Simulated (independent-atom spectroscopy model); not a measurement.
# Fe: photoelectron survey

Material: Fe, density 7.87 g/cm³ (nominal value). Peak areas are calculated for a homogeneous solid (computed cross sections, dipole angular factors, TPP-2M paths, tabulated binding energies of the elements, no chemical shifts). The TPP-2M gap parameter is set to 0, which shortens the paths if the solid is an insulator. Listed are full shells bound by more than 14 eV, with kinetic energy above 150 eV and area above 1 % of the strongest (a doublet is listed only if both partners pass the cuts on binding and kinetic energy, and then whole if its stronger partner passes 1 %); Auger lines and the 2s levels of N, O and F are left out, and shallow levels are bands in real solids.

Input settings:

```yaml
task: "xps"
elements: ["Fe"]
counts: [1]
density: 7.87   # g/cm^3
photon_energy: 1486.7   # eV
source_analyser_angle: 45   # deg
valence_electrons: 8
tpp_gap_parameter: 0.0   # eV
```

Conditions: photon energy 1486.7 eV, 45° between source and analyser.

```
binding energy (eV)  assignment  relative intensity
               52.7       Fe 3p                24.8
               91.3       Fe 3s                10.1
              706.8    Fe 2p3/2               100.0
              719.9    Fe 2p1/2                51.3
              844.6       Fe 2s                35.0
```
